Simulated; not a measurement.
ZrO2 (P2_1/c), relaxed with r²SCAN (plane waves, PAW): a = 5.1523 Å, b = 5.2270 Å, c = 5.3292 Å, α = γ = 90.00°, β = 99.40°.

| Property | Value |
|---|---|
| gap (eV) | 4.16 |
| ΔH_f (eV/atom) | -3.72 |

**Question.** The same phase is relaxed and computed with PBE in the same code. What are the cell and these values now?

**Answer.** a = 5.1893 Å, b = 5.2417 Å, c = 5.3791 Å, α = γ = 90.00°, β = 99.67°.

gap (eV): 3.66
ΔH_f (eV/atom): -3.40

All cells were relaxed under the symmetry of their starts (and spin orders); stability against distortions was not tested throughout. Rows with no word on spin ran without spin polarisation. Spin–orbit coupling is left out wherever it is not named.

Potentials: the earlier of the program's two PAW sets.

The program is a plane-wave DFT code.

Formation energies count from the lowest solids of the elements computed at the same level, not from gases.
